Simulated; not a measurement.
Ba2CdMoO6 in space group Fm-3m (No. 225; Ba on 8c, Cd on 4b, Mo on 4a, O on 24e) at seven volumes, DFT-r²SCAN with PAW potentials, atoms relaxed at each in a fixed cubic cell. One row is withheld.

```json
[
 {"V (Å³/atom)": "13.236", "P (GPa)": "?", "gap on the k-mesh (eV)": "?"},
 {"V (Å³/atom)": "13.673", "P (GPa)": "9.56", "gap on the k-mesh (eV)": "2.55"},
 {"V (Å³/atom)": "14.109", "P (GPa)": "4.35", "gap on the k-mesh (eV)": "2.62"},
 {"V (Å³/atom)": "14.545", "P (GPa)": "-0.01", "gap on the k-mesh (eV)": "2.67"},
 {"V (Å³/atom)": "14.982", "P (GPa)": "-3.63", "gap on the k-mesh (eV)": "2.72"},
 {"V (Å³/atom)": "15.418", "P (GPa)": "-6.65", "gap on the k-mesh (eV)": "2.70"},
 {"V (Å³/atom)": "15.855", "P (GPa)": "-9.17", "gap on the k-mesh (eV)": "2.65"}
]
```

Fit the shown pressures and predict the withheld one.

P = (3/2)B₀(x^(7/2) − x^(5/2))[1 + (3/4)(B′ − 4)(x − 1)] with x = (V₀/V)^(2/3). Least squares on the six rows gives V₀ = 14.545 Å³/atom, B₀ = 132 GPa, B′ = 5.07. At V = 13.236, x = 1.0649 and P = 15.82 GPa. The run itself gave 15.77 GPa.

Do the same for the gap.

A parabola in y = ln(V/V₀) gives E_g = 2.68 + (1.2)y + (-17)y² eV; at y = -0.0943 that is 2.41 eV. The run gave 2.48 eV, so one parabola does not hold over the whole range; the edges may move to other bands or points.

The first step of the workflow began from a Materials Project structure, measured or hypothetical; the Crystallography Open Database copy checked does not list it. Its standing as an ambient phase is unchecked. The cell was relaxed with r²SCAN under the symmetry of its start; its stability against distortions is not shown here. The run is not spin-polarised. No Hubbard U is applied. Spin–orbit coupling is left out wherever it is not named.

Potentials: the later of the program's two PAW sets.
